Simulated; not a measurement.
## AcSi2 in the AlB2-type structure

Method: PBEsol, scalar-relativistic; no spin polarisation; PAW, 600 eV, 8×8×8 k-mesh, Gaussian smearing of 0.05 eV. The datasets are the program's generated set soft_2.

Space group P6/mmm (No. 191). a = 4.153 Å, b = 4.153 Å, c = 4.576 Å, α = 90.00°, β = 90.00°, γ = 120.00°
| atom | site | symmetry | x | y | z |
| --- | --- | --- | --- | --- | --- |
| Ac | 1a | 6/mmm | 0.0000 | 0.0000 | 0.0000 |
| Si | 2d | -6m2 | 0.3333 | 0.6667 | 0.5000 |

The structure was built from a prototype; whether the compound forms in it isn't claimed.

The cell above was scaled in volume, and shape and atoms were relaxed at each volume within its symmetry. Energies are counted from the cell above.

The cell is relaxed to zero pressure at this level.

```
V (Å³/atom)  ΔE (meV/atom)  P from the stress (GPa)
     21.871           9.70                     3.60
     22.326           2.29                     1.69
     22.782           0.00                     0.00
     23.238           2.21                    -1.49
     23.693           8.36                    -2.81
```

Do the energies and the pressures agree? Compare −ΔE/ΔV between neighbouring points (1 meV/Å³ = 0.1602 GPa) with the mean of their pressures.

| interval (Å³/atom) | −ΔE/ΔV (GPa) | mean P (GPa) |
| --- | --- | --- |
| 21.87 to 22.33 | 2.6 | 2.6 |
| 22.33 to 22.78 | 0.8 | 0.8 |
| 22.78 to 23.24 | -0.8 | -0.7 |
| 23.24 to 23.69 | -2.2 | -2.2 |
They differ by 0.04 GPa at most.

What do the two routes give for V0, B0 and B0′?

A third-order Birch–Murnaghan fit of the energies: V0 = 22.78 Å³/atom, B0 = 79 GPa, B0′ = 5.5. A polynomial of P in ln V, with B = −dP/d ln V at P = 0: V0 = 22.78 Å³/atom, B0 = 79 GPa, B0′ = 5.2. B0′ isn't converged to its last digit.

B0·V0 = 79.1 GPa × 22.78 Å³ = 11.24 eV/atom sets the scale: near the minimum ΔE ≈ ½ B0 V0 x², with x = V/V0 − 1, and a pressure of 0.8 GPa squeezes the volume by about 1 %. At the ends of the curve: x = −4.0 % predicts 8.9 meV/atom and the run gives 9.7; x = +4.0 % predicts 9.1 meV/atom and the run gives 8.4. Compression costs more and expansion less than the parabola says, since the crystal stiffens as it shrinks; B0′ measures that.

Spin–orbit coupling, which matters for such heavy elements, is left out. The cell is a metal with an odd number of electrons, and spin polarisation wasn't tried.

Wall-clock times with 3 atoms in the input, where recorded: PBEsol fixed-volume relaxation (4 runs), 5.9 to 9.1 s each; PBEsol single point, 12 s. They ran on 4 threads (processor not recorded). The times give a sense of scale, and aren't a controlled comparison. The program was a development build.
